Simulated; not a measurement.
Consider the following.

NbN:
Space group P-6m2 (No. 187); a = b = 2.9613 Å, c = 2.8824 Å, α = β = 90.00°, γ = 120.00°

```tsv
atom	site	symmetry	x	y	z
Nb	1f	-6m2	0.6667	0.3333	0.5000
N	1c	-6m2	0.3333	0.6667	0.0000
```

This is the PBE-relaxed structure.

### Question
All from DFT-PBE with PAW potentials, unless another level is named. Give the electronic character.

### Answer
metallic (no gap).

### Question
And the formation energy from the elements (no fitted shifts)?

### Answer
-1.13 eV/atom.

### Question
Next, the density of states at the Fermi level?

### Answer
0.10 states/eV per atom (mean over ±0.08 eV).

The workflow started from a Materials Project entry (that database holds measured and hypothetical structures alike); the Crystallography Open Database files this formula in space group No. 187, but the cells were not matched. It is not the phase usual at ambient conditions (space group No. 225). The PBE relaxation kept the symmetry of its start; whether a distortion lowers the energy is not shown. No spin polarisation was allowed. The references are the lowest solids computed at this level, not always the standard phases (solids in place of the gases). Scalar-relativistic: spin–orbit coupling is off unless named, which matters more the heavier the elements.

Potentials: the later of the program's two PAW sets.
